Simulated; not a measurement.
**YMg5: what symmetry allows forces and stress to be**

```yaml
crystal:
  lattice:
    - [6.30724, -1.93890, 0.04761]
    - [6.29010, 1.88343, -0.02594]
    - [-2.27165, -0.12382, 7.03012]
  atoms:
    - { symbol: Y, position: [0.50000, 0.50000, 0.50000] }
    - { symbol: Mg, position: [0.17240, 0.17175, 0.32754] }
    - { symbol: Mg, position: [0.82028, 0.83263, 0.15220] }
    - { symbol: Mg, position: [0.50000, 0.50000, 0.00000] }
    - { symbol: Mg, position: [0.17972, 0.16737, 0.84780] }
    - { symbol: Mg, position: [0.82760, 0.82825, 0.67246] }
```

These are results of DFT PBEsol, scalar-relativistic, plane waves, PAW, not measurements.

Cutoff 420 eV; k points 10×10×6 on the computed 6-atom cell (Γ-centred); Gaussian smearing, width 0.10 eV; no spin polarisation.

This distorted cell has space group P-1, with 2 operations.

Question: Without a calculation: in which directions can each atom feel a force?

Answer: A force must be left unchanged by every operation that keeps its atom in place, so it lies in the space that those operations leave fixed. Atoms that the group maps onto each other feel forces of one size.
| atom | site symmetry | operations at the site | equivalent to atom | allowed force (Cartesian) |
| --- | --- | --- | --- | --- |
| Y1 | -1 | 2 | 1 | none |
| Mg2 | 1 | 1 | 2 | any direction |
| Mg3 | 1 | 1 | 3 | any direction |
| Mg4 | -1 | 2 | 4 | none |
| Mg5 | 1 | 1 | 3 | any direction |
| Mg6 | 1 | 1 | 2 | any direction |

That leaves 6 independent force components of 18. A relaxation in this cell that keeps the symmetry moves the atoms in these directions alone.

Question: And the stress tensor?

Answer: It must be invariant under the point group, which leaves 6 independent components.

Question: Do the computed values obey this?

Answer: Yes. Forces (eV/Å):
```
Y1   0.000  0.000  0.000
Mg2  0.029  0.003  0.058
Mg3  0.062 -0.069  0.151
Mg4  0.000  0.000  0.000
Mg5 -0.062  0.069 -0.151
Mg6 -0.029 -0.003 -0.058
```

Stress (GPa, compression positive, xx yy zz yz xz xy): -4.46 -4.35 -4.72 1.16 0.09 0.28. The program imposes the same operations on density, forces and stress, so this confirms the analysis and is no independent test of the calculation.

Time and hardware: the PBEsol single point behind this (6 atoms in its input) took 2.8 min of wall time on one thread (processor not recorded). The program was a development build.
